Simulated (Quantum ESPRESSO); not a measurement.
```
TiO2
1.0
    9.45963     0.00000     0.00000
    0.00000     2.96624     0.00000
    0.00000     0.00000     4.88060
Ti O
4 8
Direct
  0.63679   0.25000   0.57141
  0.36321   0.75000   0.42859
  0.86321   0.75000   0.07141
  0.13679   0.25000   0.92859
  0.47104   0.25000   0.29437
  0.52896   0.75000   0.70563
  0.02896   0.75000   0.79437
  0.97104   0.25000   0.20563
  0.26776   0.25000   0.63662
  0.73224   0.75000   0.36338
  0.23224   0.75000   0.13662
  0.76776   0.25000   0.86338
```
The geometry is a computed Materials Project entry, not a measured one. It is TiO2 in Pnma; whether this form has been observed was not checked. Stability against distortions was not tested. Forces on the atoms reach 0.13 eV/Å at this level. The run has no spin polarisation.

A lattice sum over point charges, one formal value an element (Ti +4, O -2), with no Sternheimer factor, costs far less than a self-consistent run. Taken along the main axis of each site's self-consistent tensor, it gives:

```tsv
site	V along that axis, point charges (a.u.)
O1 (atoms 5, 6, 7, 8)	0.008
O2 (atoms 9, 10, 11, 12)	-0.191
```

How do the values of the PAW reconstruction of the field gradient on a scalar-relativistic PBE ground state (a modified build of Quantum ESPRESSO, JTH datasets) compare?


```
site  Vzz, PAW (a.u.)  PAW over point charges
----  ---------------  ----------------------
O1              0.087                      11
O2             -0.188                     1.0
```
  Cores are frozen. Against all-electron runs on small test molecules, this scheme's |Vzz| missed by −2 to +6 % on O. Ti had no test against all-electron runs.
